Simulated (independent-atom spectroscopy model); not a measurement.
Model calculation of the angle-resolved photoelectron peak ratio of a uniform film on a substrate, with effective attenuation lengths from TPP-2M inelastic mean free paths (nominal band gaps) corrected for elastic scattering by the single-scattering albedo, Dirac-Hartree-Slater cross sections, magic-angle geometry in the dipole approximation. Angles are from the surface normal. Film C (2.02 g/cm³) on InP (4.81 g/cm³), photon energy 5414.7 eV, peaks C 1s (film) and In 2p3/2 (substrate).

Attenuation lengths: 9.92 nm for the film peak in the film, 3.84 nm for the substrate peak in the film and 2.98 nm in the substrate.

Task: The model is R = R∞·[1 − exp(−d/(L_f cos θ))]/exp(−d/(L_s cos θ)), with L_f and L_s the lengths of the film and substrate peaks in the film, and R∞ = 0.08995 the ratio of the two bulk signals. How thick is the film?

```
emission angle (°)  film/substrate ratio
                 0                  1.06
                10                  1.11
                20                  1.31
                30                  1.77
                40                  2.89
                45                  4.08
                50                  6.35
                55                  11.3
```

Result: d = 11 nm. At normal emission 1 − exp(−d/L_f) = 0.670 and exp(−d/L_s) = 0.0571, which gives R ≈ 1.06.
